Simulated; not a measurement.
Starting cell, hypothetical HfO2 (CdI2 type):

```
CELL_PARAMETERS angstrom
      3.23319     0.00000     0.00000
     -1.61660     2.80003     0.00000
      0.00000     0.00000     4.82563
ATOMIC_POSITIONS crystal
  Hf 0.00000 0.00000 0.00000
  O  0.33333 0.66667 0.19883
  O  0.66667 0.33333 0.80117
```

The atoms are displaced by Q × the pattern below (from a DFPT mode at Γ, largest move 1; Q in Å), at fixed cell. It is one choice among 2 degenerate patterns.

```json
[
 {"atom": "O2", "x": "0.000", "y": "1.000", "z": "0.000"},
 {"atom": "O3", "x": "0.000", "y": "-1.000", "z": "0.000"}
]
```

Atoms not listed stay in place.

The numbers are results of r2SCAN (plane waves to 500 eV, PAW, scalar-relativistic), not measurements. k mesh 12×12×7 (Γ-centred), Fermi-Dirac smearing 0.05 eV. The energy includes the smearing's −TS. HfO2 is run without spin polarisation. HfO2 was placed on the CdI2 prototype; in this space group it isn't among the measured cells at hand, so it is a hypothetical phase, unless it forms under other conditions; bulk HfO2 is monoclinic at ambient conditions (space group No. 14), and its cubic fluorite phase (No. 225) is a high-temperature one. HfO2 was relaxed with its symmetry unable to fall. Spin-orbit coupling is left out, though Hf is heavy. The PAW data are the program's earlier set. The zero of ΔE is the undisplaced structure.

```csv
Q (Å),ΔE (meV/cell)
-0.100,172.7
-0.067,75.4
-0.033,18.5
0.000,0.0
0.033,18.0
0.067,70.8
0.100,157.0
```

Which DFPT wavenumber at Γ belongs to this mode?
A) 447 cm⁻¹
B) 276 cm⁻¹
C) 528 cm⁻¹

C, 528 cm⁻¹. The curvature of the scan gives 528 cm⁻¹

(A displaced cell: forces are minus the slopes of the energy, force constants its curvatures, and phonons follow from these.)
